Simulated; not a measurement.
Input:

VN:
```cif
data_NV
_chemical_formula_sum 'N1 V1'
_space_group_name_H-M_alt 'P 1'
_space_group_IT_number 1
_cell_length_a 2.88002
_cell_length_b 2.88002
_cell_length_c 2.88002
_cell_angle_alpha 60.000
_cell_angle_beta 60.000
_cell_angle_gamma 60.000
loop_
_space_group_symop_operation_xyz
  'x, y, z'
loop_
_atom_site_label
_atom_site_type_symbol
_atom_site_fract_x
_atom_site_fract_y
_atom_site_fract_z
_atom_site_occupancy
N1 N 0.00000 0.00000 0.00000 1
V1 V 0.50000 0.50000 0.50000 1
```

This is the PBEsol-relaxed structure.

Q: All from plane-wave PAW PBEsol, unless another level is named. Predict the electronic character.

A: metallic (no gap).

Q: And the formation energy from the elements (no fitted shifts)?

A: -1.16 eV/atom.

Q: Next, the density of states at the Fermi level?

A: 0.85 states/eV per atom (mean over ±0.08 eV).

Space group Fm-3m (rock salt). Symmetry was held in the PBEsol relaxation. The workflow began spin-polarised and lost its moments. The references are the lowest solids computed at this level, not always the standard phases (solids in place of the gases).

Potentials: the later of the program's two PAW sets.
